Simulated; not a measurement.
NaCuH4: balancing the decomposition

All numbers below come from DFT PBE, scalar-relativistic, plane waves, PAW. All cells share a 420 eV cutoff and Γ-centred k meshes spaced at most about 0.3 Å⁻¹ (about 0.25 or finer for metals, 2π included). No spin polarisation.

The zero of energy is the elements' standard structures at the same level (H₂ as a molecule); no fitted shifts are applied.

Temperature and zero-point effects are left out. With hydrogen, zero-point motion can shift formation energies by some tens of meV/atom.

A trial structure of NaCuH4 (reached from: ordered mixture on the cation sites of fluorite; relaxed: space group P4/mmm (No. 123), a = 3.157 Å, c = 5.038 Å) has a formation energy of 0.323 eV/atom. At its composition the lowest mixture among the elements and 3 reference phases computed alike (others may be missing) consists of these:

```tsv
phase	source	ΔE_f (eV/atom)
Cu (solid)	element	0.000
H2 (gas)	element	0.000
NaH (Fm-3m)	COD	-0.196
```

Problem. Write the balanced decomposition and find its energy per atom, per formula unit and per mole of formula units.

Solution. Balancing Na, Cu and H gives 2 NaCuH4 → 2 Cu + 3 H2 + 2 NaH. The left side holds 12 atoms, and the products take 2/12 (Cu), 6/12 (H2) and 4/12 (NaH) of them. The mixture therefore lies at 2/12 × (0.000) + 6/12 × (0.000) + 4/12 × (-0.196) = -0.065 eV/atom. The reaction energy is -0.065 − (0.323) = -0.388 eV/atom. Times 6 atoms that is -2.328 eV per NaCuH4, and times 96.485 it is -225 kJ per mole of NaCuH4. Decomposition is downhill, so the trial structure is unstable against this mixture. Entropy of the gas would favour the products further at finite temperature.
